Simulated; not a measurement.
**Run record: Mn₃O₄**

Mn₃O₄ is taken as an experimental structure (space group I4_1/amd), 14 atoms in the cell. Sizeable forces remain on the atoms, so the positions aren't those of the computed minimum. The computed pressure is over 10 GPa in size, so the cell is far from the computed equilibrium volume. Source: COD entry 1011262; it may be a high-temperature, high-pressure or metastable form.

Level of theory: DFT, PBE, PAW, plane waves, scalar-relativistic in a development build ahead of 0.2.0.

Input file:

```yaml
crystal:
  lattice:
    - [-2.881, 2.881, 4.7195]
    - [2.881, -2.881, 4.7195]
    - [2.881, 2.881, -4.7195]
  atoms:
    - { symbol: Mn, position: [0.0, 0.0, 0.0] }
    - { symbol: Mn, position: [0.75, 0.25, 0.5] }
    - { symbol: Mn, position: [0.375, 0.625, 0.75] }
    - { symbol: Mn, position: [0.375, 0.125, 0.75] }
    - { symbol: Mn, position: [0.875, 0.625, 0.25] }
    - { symbol: Mn, position: [0.375, 0.625, 0.25] }
    - { symbol: O, position: [0.625, 0.375, 0.25] }
    - { symbol: O, position: [0.125, 0.375, 0.25] }
    - { symbol: O, position: [0.125, 0.375, 0.75] }
    - { symbol: O, position: [0.125, 0.875, 0.75] }
    - { symbol: O, position: [0.125, 0.875, 0.25] }
    - { symbol: O, position: [0.625, 0.375, 0.75] }
    - { symbol: O, position: [0.625, 0.875, 0.75] }
    - { symbol: O, position: [0.625, 0.875, 0.25] }
hamiltonian:
  xc: pbe
  pseudopotentials: { kind: paw }
basis:
  ecutwfc: 420
kpoints:
  mp_grid: { grid: [3, 3, 4] }
scf:
  occupations: { method: tetrahedron }
  lower_state_search: "off"
  max_iter: 60
output:
  forces: true
  stress: true
```

The run was started with:
```sh
dft run input.yaml --threads 2 --pin off --max-ram 5120MiB --backend cpu --events-out ev --progress --plain --runs-dir out
```

Program output, abridged:

```
Warning: output.forces, output.stress, relax.cell or npt_langevin: where a Kohn–Sham band that disperses or a degenerate level is filled in part under the method tetrahedron, the forces or the stress that this run publishes need not agree with its energy (scf.occupations.method in the input reference, under Limitations); prefer a smearing scheme for the forces or the stress
Warning: crystal.symmetry: narrowed to the stabiliser of the k-point mesh — unitary ops 16 → 4; excluded 12 operations that carry a point of the 3×3×4 mesh (shift [0, 0, 0]) off the mesh (the run samples exactly the mesh kpoints.mp_grid names, as under crystal.symmetry.detect: false, and its converged state has the mesh's symmetry, not the crystal's; [...]
band count auto-derived: 85 (N_el = 138.0; filled up to band 69; 83 by the electrons, moments and atoms)
Pseudopotentials: kind: paw
Pseudopotential: Mn, paw, valence charge 15, recommended cutoff 420 eV (normal), Mn.paw
Pseudopotential: O, paw, valence charge 6, recommended cutoff 420 eV (normal), O.paw
Functional definition: PBE
Crystal: 14 atoms, lattice volume = 156.690 Å³
Basis set: ecut = 420 eV, 3079 PW (Γ), exchange–correlation on 90×90×90 points (8 copies of the dense FFT grid, shifted against one another)
Bands: 85, of which v1, the nominal top of the filled ones, is band 69 counted from 1 (68 counted from 0)
Symmetry: 4 space group operations
k-points: 14 of 36
Non-local potential: Mn, projectors of the file, l = 0: 3, l = 1: 2, l = 2: 3, l = 3: 1
Non-local potential: O, projectors of the file, l = 0: 2, l = 1: 2, l = 2: 1
Initial density: superposition of atomic densities (neutral atoms: chi_scale 0, normalization atom), corrected by the library's trained network
Initial wavefunctions: pseudopotential atomic-orbital guess
Functional: x = pbe(κ = 0.804, μ = 0.2195149727645171), c = pbe(β = 0.06672455060314922)
SCF iter   1: F=—  HF=-27925.904529 eV  |F-HF|=—  |Δ(HF+E_count)|=         —  Δρ=2.37e-2  dr2=9.70e-1  ethr=1.77e-3  ⟨swp⟩=5.4  Hψ=3853  notcnv=0  defer=1
preconditioner: auto → Kerker (q_TF=auto, 2.671 Å⁻¹)  [metal: no gap  n_scr=60 (ndim 8)  ℏωp=28.1 eV  f_vac=0.029]
SCF iter   2: F=—  HF=-27927.312482 eV  |F-HF|=—  |Δ(HF+E_count)|=    1.41e0  Δρ=2.07e-1  dr2=9.27e1  ethr=7.03e-4  ⟨swp⟩=2.5  Hψ=1676  notcnv=0  defer=111  recentre
SCF iter   3: F=—  HF=-27925.892350 eV  |F-HF|=—  |Δ(HF+E_count)|=    1.42e0  Δρ=1.86e-2  dr2=6.23e-1  ethr=7.03e-4  ⟨swp⟩=3.8  Hψ=1998  notcnv=0  defer=103
SCF iter   4: F=—  HF=-27925.875553 eV  |F-HF|=—  |Δ(HF+E_count)|=   1.68e-2  Δρ=5.99e-3  dr2=2.75e-2  ethr=4.52e-4  ⟨swp⟩=1.7  Hψ=1350  notcnv=0  defer=91
SCF iter   5: F=—  HF=-27925.880332 eV  |F-HF|=—  |Δ(HF+E_count)|=   4.78e-3  Δρ=1.21e-2  dr2=2.94e-1  ethr=1.99e-5  ⟨swp⟩=2.3  Hψ=1338  notcnv=0  defer=119
SCF iter   6: F=—  HF=-27925.875828 eV  |F-HF|=—  |Δ(HF+E_count)|=   4.50e-3  Δρ=1.84e-3  dr2=4.72e-3  ethr=1.99e-5  ⟨swp⟩=2.3  Hψ=1298  notcnv=0  defer=119
SCF iter   7: F=—  HF=-27925.875361 eV  |F-HF|=—  |Δ(HF+E_count)|=   4.66e-4  Δρ=9.68e-4  dr2=6.40e-4  ethr=3.42e-6  ⟨swp⟩=2.0  Hψ=1156  notcnv=0  defer=119
SCF iter   8: F=—  HF=-27925.875628 eV  |F-HF|=—  |Δ(HF+E_count)|=   2.67e-4  Δρ=4.24e-4  dr2=2.00e-4  ethr=4.64e-7  ⟨swp⟩=2.4  Hψ=1544  notcnv=0  defer=119
SCF iter   9: F=—  HF=-27925.875631 eV  |F-HF|=—  |Δ(HF+E_count)|=   2.60e-6  Δρ=2.04e-4  dr2=8.22e-5  ethr=1.45e-7  ⟨swp⟩=2.0  Hψ=1165  notcnv=0  defer=119
SCF iter  10: F=—  HF=-27925.875862 eV  |F-HF|=—  |Δ(HF+E_count)|=   2.31e-4  Δρ=3.05e-4  dr2=2.17e-4  ethr=5.95e-8  ⟨swp⟩=2.0  Hψ=1271  notcnv=0  defer=119
SCF iter  11: F=—  HF=-27925.875858 eV  |F-HF|=—  |Δ(HF+E_count)|=   4.43e-6  Δρ=2.18e-4  dr2=1.09e-4  ethr=5.95e-8  ⟨swp⟩=2.0  Hψ=1156  notcnv=0  defer=119
SCF iter  12: F=—  HF=-27925.875792 eV  |F-HF|=—  |Δ(HF+E_count)|=   6.60e-5  Δρ=1.17e-4  dr2=2.36e-5  ethr=5.95e-8  ⟨swp⟩=2.0  Hψ=1242  notcnv=0  defer=119
SCF iter  13: F=—  HF=-27925.875817 eV  |F-HF|=—  |Δ(HF+E_count)|=   2.52e-5  Δρ=6.23e-5  dr2=8.94e-6  ethr=1.71e-8  ⟨swp⟩=2.0  Hψ=1242  notcnv=0  defer=119
SCF iter  14: F=—  HF=-27925.875808 eV  |F-HF|=—  |Δ(HF+E_count)|=   8.41e-6  Δρ=1.91e-5  dr2=7.75e-7  ethr=6.48e-9  ⟨swp⟩=1.0  Hψ=1071  notcnv=0  defer=119
SCF iter  15: F=—  HF=-27925.875798 eV  |F-HF|=—  |Δ(HF+E_count)|=   1.04e-5  Δρ=4.19e-5  dr2=3.57e-6  ethr=5.61e-10  ⟨swp⟩=2.0  Hψ=1359  notcnv=0  defer=119
SCF iter  16: F=-27925.875802 eV  HF=-27925.875803 eV  |F-HF|=3.18e-8  |Δ(HF+E_count)|=   4.46e-6  Δρ=7.77e-6  dr2=7.17e-8  ethr=7.25e-11  ⟨swp⟩=5.4  Hψ=4182  notcnv=0
the band table was not solved further: it holds the bands as the self-consistency loop left them (on a frozen-density pass, as that pass's own solve left them): under tetrahedron occupations the density rests on a record of the degenerate levels that were filled as one, which a solve that changes the bands would l [...]
SCF 1 converged in 16 iterations: F = -27925.875802 eV  dr2 = 7.17e-8
  greatest PAW one-centre occupation: 1.000 electrons in one spin orbital (limit 2), on the Mn atom at site 1 (counted from 0), in its partial waves of l = 0
SCF converged after 16 iterations
Stability not checked: this state was not tested for a lower state beside it, because cold or Methfessel-Paxton smearing, or corrected tetrahedra, fill the levels in a way that the test cannot read (fill_not_monotonic; see scf.lower_state_search)
Free energy (F): -27925.875802 eV
Harris-Foulkes:  -27925.875803 eV  (|F-HF|=3.18e-8)
Internal energy: -27925.866494 eV  (E = F + TS)
E sigma→0 (E₀):  -27925.875802 eV
Entropy (-TS):   -0.009308 eV (-0.665 meV/atom)
Fermi energy:    10.951991 eV
--- Per-component energies (eV) ---
  E_band       = -1766.954872
  E_kinetic    = 3192.947393
  E_local      = -15489.466106  (includes V_loc(G=0)·N_el)
  E_nonlocal   = 1840.598231
  E_hartree    = 6181.455489
  E_xc         = -1255.037025
  E_vxc        = -1603.257569  (∫ρ·V_xc dr)
  E_paw        = -9058.743387  (= ΣΔE_a)
  E_vpaw       = -2070.709723  (= ΣTr[D̂ρ^β])
  E_aug_tail   = 0.018967  (compensation charges beyond the density's cutoff)
  E_ewald      = -13337.640056
  E_smearing   = -0.009308  (= −TS)
  E_closure    = 0.000000  (closes the sum)
  Σ components = -27925.875802   (vs F -27925.875802, Δ=0.00e0)
--- Forces (eV/Å), atoms counted from 1 ---
  atom   1  Mn     0.00011932    -0.00011932     0.00000000
  atom   2  Mn    -0.00011932     0.00011932    -0.00000000
  atom   3  Mn     0.00000000     0.00000000     0.00000000
  atom   4  Mn     0.00000000     0.00000000     0.00000000
  atom   5  Mn    -0.00000000    -0.00000000     0.00000000
  atom   6  Mn    -0.00000000    -0.00000000     0.00000000
  atom   7  O      0.02006385    -0.56832449    -0.01772533
  atom   8  O      0.57494065     0.00242639     0.00580068
  atom   9  O      0.00242639     0.57494065     0.00580068
  atom  10  O     -0.56832449     0.02006385    -0.01772533
  atom  11  O     -0.02006385     0.56832449     0.01772533
  atom  12  O      0.56832449    -0.02006385     0.01772533
  atom  13  O     -0.00242639    -0.57494065    -0.00580068
  atom  14  O     -0.57494065    -0.00242639    -0.00580068
  max |Σ_I F_I| component: 2.22e-16 eV/Å
--- Stress (GPa, compression-positive) ---
      -23.877490       0.023329       0.019109
        0.023329     -23.877490       0.019109
        0.019112       0.019112     -27.134770
  P = ⅓ Tr σ = -24.9633 GPa (-249.633 kbar)
--- Band table (eV; the first three rows and the last of 14) ---
k-point 0: bands = ["-68.8689", "-68.8686", "-68.5604", "-68.5554", "-68.5495", "-68.5495", "-37.8298", "-37.8276", "-37.5686", "-37.5680", "-37.5584", "-37.5579", "-37.4951", "-37.4790", "-37.3927", "-37.3867", "-37.3798", "-37.3742", "-37.3712", "-37.3554", "-37.1794", "-37.1503", "-37.1501", "-37.1381", "-9.1591", "-8.3138", "-8.1643", "-8.1603", "-8.1598", "-8.1278", "-8.0590", "-8.0589", "3.2398", "3.9337", "3.9791", "3.9794", "4.1713", "4.4924", "4.6571", "4.9640", "4.9657", "5.2027", "5.5884", "5.6818", "5.6829", "5.8833", "5.9561", "6.2904", "6.4409", "6.4427", [...]
k-point 1: bands = ["-68.8689", "-68.8687", "-68.5588", "-68.5546", "-68.5510", "-68.5504", "-37.8296", "-37.8279", "-37.5687", "-37.5679", "-37.5590", "-37.5574", "-37.4787", "-37.4654", "-37.4026", "-37.4024", "-37.3795", "-37.3752", "-37.3713", "-37.3587", "-37.1753", "-37.1546", "-37.1487", "-37.1401", "-8.9613", "-8.2913", "-8.2496", "-8.2249", "-8.2013", "-8.1516", "-8.1467", "-8.0323", "3.5736", "4.1641", "4.2550", "4.2563", "4.3559", "4.5698", "4.7804", "4.9819", "5.1403", "5.2021", "5.2680", "5.4238", "5.6057", "5.9607", "6.0885", "6.1140", "6.1177", "6.4586", [...]
k-point 2: bands = ["-68.8688", "-68.8688", "-68.5551", "-68.5551", "-68.5523", "-68.5523", "-37.8288", "-37.8288", "-37.5682", "-37.5682", "-37.5581", "-37.5581", "-37.4412", "-37.4412", "-37.4323", "-37.4323", "-37.3769", "-37.3769", "-37.3664", "-37.3664", "-37.1651", "-37.1651", "-37.1446", "-37.1446", "-8.5189", "-8.5189", "-8.2968", "-8.2968", "-8.2670", "-8.2670", "-8.0742", "-8.0742", "4.0822", "4.0822", "4.5206", "4.5206", "4.7172", "4.7172", "5.1493", "5.1493", "5.2360", "5.2360", "5.2886", "5.2886", "5.3906", "5.3906", "5.9668", "5.9668", "6.2925", "6.2925", [...]
k-point 13: bands = ["-68.8688", "-68.8688", "-68.5574", "-68.5574", "-68.5500", "-68.5500", "-37.8287", "-37.8287", "-37.5685", "-37.5685", "-37.5580", "-37.5580", "-37.4796", "-37.4796", "-37.3942", "-37.3942", "-37.3777", "-37.3777", "-37.3641", "-37.3641", "-37.1618", "-37.1618", "-37.1487", "-37.1487", "-8.6688", "-8.6688", "-8.3216", "-8.3216", "-8.1046", "-8.1046", "-8.0439", "-8.0439", "3.9642", "3.9642", "4.4417", "4.4417", "4.5771", "4.5771", "4.9296", "4.9296", "5.1817", "5.1817", "5.4496", "5.4496", "5.5223", "5.5223", "5.7355", "5.7355", "6.2174", "6.2174", [...]
```

A semilocal functional without U tends to delocalise d and f electrons, and can give a metal where the real compound is an insulator. Spin is off, though the compound may be magnetic. The mesh has less symmetry than the lattice, which lowers the symmetry of the run.

The run took 8 s on 2 threads of Arm Neoverse V2, with other jobs on the host, peak memory 0.55 GiB.
